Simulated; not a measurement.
Relaxed hypothetical Ag (simple cubic):

```yaml
crystal:
  lattice:
    - [5.50068, 0.00000, 0.00000]
    - [0.00000, 2.75034, 0.00000]
    - [0.00000, 0.00000, 2.75034]
  atoms:
    - { symbol: Ag, position: [0.00000, 0.00000, 0.00000] }
    - { symbol: Ag, position: [0.50000, 0.00000, 0.00000] }
```

A phonon eigenvector at X = (0.5, 0.0, 0.0) is frozen into this cell: atom i moves by Q times the vector below, so Q is the largest atomic displacement, in Å. The cell is held. (q is in reciprocal vectors of the primitive cell; the cell shown is doubled to hold the pattern.)

| atom | x | y | z |
|---|---|---|---|
| Ag1 | 1.000 | 0.000 | 0.000 |
| Ag2 | -1.000 | 0.000 | 0.000 |

These are PBE (plane waves to 420 eV, PAW, scalar-relativistic) values and carry that method's errors. k mesh 9×17×17 (Γ-centred), Fermi-Dirac smearing 0.05 eV. Energies are smeared free energies. With partly filled bands, energies and forces of such displacements shift with the k mesh and the smearing. Ag was placed on the given prototype; in this space group it isn't among the measured cells at hand, so it is a hypothetical phase, unless it forms under other conditions; the measured ambient cells at hand have space group No. 225. Ag was relaxed with its symmetry unable to fall. The zero of ΔE is the undisplaced structure. The last digit holds for this mesh only.

```tsv
Q (Å)	ΔE (meV/cell)
-0.1000	115.7
-0.0833	78.5
-0.0667	49.3
-0.0500	withheld
-0.0333	12.0
-0.0167	3.0
0.0000	0.0
0.0167	3.0
0.0333	12.0
0.0500	withheld
0.0667	49.3
0.0833	78.5
0.1000	115.7
```

Q: Fit an even polynomial form (powers 2, 4) to the given rows and predict ΔE at Q = 0.0500.

A: Least squares on the 11 given rows: ΔE = (10710)·Q² + (86370)·Q⁴, in meV/cell with Q in Å; root-mean-square residual 0.03 meV/cell. At 0.0500 the fit gives 27.3 meV/cell; the calculation gives 27.3 meV/cell, the same to the digits shown. The quadratic term alone would give 26.8 meV/cell.

(A displaced cell: forces are minus the slopes of the energy, force constants its curvatures, and phonons follow from these.)
